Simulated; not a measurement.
N:
```xyz
4
Lattice="4.4792 0.0000 0.0000 0.0000 4.4792 0.0000 0.0000 0.0000 5.7973" Properties=species:S:1:pos:R:3 pbc="T T T"
N      4.0896     4.0896     0.0000
N      0.3896     0.3896     0.0000
N      2.6292     1.8500     2.8987
N      1.8500     2.6292     2.8987
```

Relaxed with PBE.

**Question.** Which orbitals make up the states near the band edges in PBE (plane waves, PAW)?

**Answer.** Top 1 eV of the valence band: N 2p 65 %, N 2s 32 %. Bottom 1 eV of the conduction band: N 2p 97 %. Projections are on Löwdin-orthogonalised atomic valence shells; empty p or d shells of many metals are not among them.

**Question.** Tabulate the density of states.

**Answer.** States/eV per cell of 4 atoms, in 0.25 eV bins, energy from the valence-band maximum.

```tsv
E (eV)	total	N 2p	N 2s
-3.70	0.00	0.00	0.00
-3.45	16.00	6.73	9.26
-3.20	0.00	0.00	0.00
-2.95	0.00	0.00	0.00
-2.70	0.00	0.00	0.00
-2.45	0.00	0.00	0.00
-2.20	0.00	0.00	0.00
-1.95	0.00	0.00	0.00
-1.70	3.22	3.13	0.01
-1.45	28.76	28.21	0.05
-1.20	0.02	0.02	0.00
-0.95	0.00	0.00	0.00
-0.70	0.00	0.00	0.00
-0.45	1.08	0.70	0.33
-0.20	9.97	6.46	3.15
0.05	4.95	3.20	1.58
0.30	0.00	0.00	0.00
0.55	0.00	0.00	0.00
0.80	0.00	0.00	0.00
1.05	0.00	0.00	0.00
1.30	0.00	0.00	0.00
1.55	0.00	0.00	0.00
1.80	0.00	0.00	0.00
2.05	0.00	0.00	0.00
2.30	0.00	0.00	0.00
2.55	0.00	0.00	0.00
2.80	0.00	0.00	0.00
3.05	0.00	0.00	0.00
3.30	0.00	0.00	0.00
3.55	0.00	0.00	0.00
3.80	0.00	0.00	0.00
4.05	0.00	0.00	0.00
4.30	0.00	0.00	0.00
4.55	0.00	0.00	0.00
4.80	0.00	0.00	0.00
5.05	0.00	0.00	0.00
5.30	0.00	0.00	0.00
5.55	0.00	0.00	0.00
5.80	0.00	0.00	0.00
6.05	0.00	0.00	0.00
6.30	0.00	0.00	0.00
6.55	0.00	0.00	0.00
6.80	0.00	0.00	0.00
7.05	0.00	0.00	0.00
7.30	0.00	0.00	0.00
7.55	0.87	0.83	0.00
7.80	4.71	4.50	0.00
8.05	12.47	12.00	0.01
8.30	11.69	11.44	0.00
8.55	2.26	2.23	0.00
8.80	0.00	0.00	0.00
9.05	0.00	0.00	0.00
9.30	0.00	0.00	0.00
9.55	0.00	0.00	0.00
9.80	0.00	0.00	0.00
10.05	0.00	0.00	0.00
10.30	0.33	0.01	0.00
10.55	0.94	0.06	0.02
10.80	1.32	0.10	0.03
11.05	1.71	0.14	0.06
11.30	1.79	0.16	0.06
11.55	1.84	0.14	0.06
11.80	2.77	0.21	0.09
```

Space group P4_2/mnm. The first step of the workflow began from a Materials Project structure, measured or hypothetical; the Crystallography Open Database copy checked does not list it. It is not the usual solid phase (space group No. 205). The cell was relaxed with PBE under the symmetry of its start; whether a distortion lowers the energy is not shown. The substance is a gas or liquid at ambient conditions. A crystal of weakly bound molecules computed without a dispersion correction: the cell and the soft elastic constants depend strongly on that.

Potentials: the later of the program's two PAW sets.
